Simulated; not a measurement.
SnPbSe2:
```
SnPbSe2
1.0
    2.12925     1.22933     6.96196
   -2.12925     1.22933     6.96196
    0.00000    -2.45865     6.96196
Sn Pb Se
1 1 2
Direct
  0.50000   0.50000   0.50000
  0.00000   0.00000   0.00000
  0.75278   0.75278   0.75278
  0.24722   0.24722   0.24722
```

Relaxed with PBEsol. Special points in fractions of this cell's reciprocal vectors: Γ (0.000, 0.000, 0.000); T (0.500, 0.500, 0.500); H2 (0.813, 0.187, 0.500); H0 (0.500, -0.187, 0.187); L (0.500, 0.000, 0.000); S0 (0.344, -0.344, 0.000); S2 (0.656, 0.000, 0.344); F (0.500, 0.000, 0.500).

### Question
List the band energies nearest the Fermi level at these points for the unnamed program at the PBEsol level (PAW).

### Answer
In eV from the Fermi level; about four levels below and three above (degenerate sets whole), none deeper than 8.9 eV; points with the same levels are listed once.

```tsv
k	below	above
Γ	-2.25 -2.25 -2.25 -1.91 -1.91 -0.11	0.20 1.27 1.27
T	-2.10 -2.10 -1.21 -1.13	1.69 2.28 2.42 2.42
H2	-3.41 -3.20 -2.00 -1.48	1.98 2.13 3.37
L	-3.11 -2.94 -2.55 -2.17	2.61 2.64 3.30
S0	-3.87 -2.93 -2.28 -0.91	1.18 2.68 3.10
F	-3.70 -1.91 -1.90 -0.12	0.21 1.27 1.28
```

Space group R-3m. The workflow started from a Materials Project entry (that database holds measured and hypothetical structures alike); the Crystallography Open Database copy checked does not list it. With Sn and Pb taken as one species the cell has the higher symmetry Fm-3m, so it may be an ordered model of a mixed-site phase. Its standing as an ambient phase is unchecked. The cell was relaxed with PBEsol under the symmetry of its start; of distortions, only those at the zone centre were tested. The k-mesh shows a gap of 0.19 eV; the Fermi level lies inside it, and its exact place there depends on the smearing. Spin–orbit coupling is left out wherever it is not named.

Potentials: the later of the program's two PAW sets.
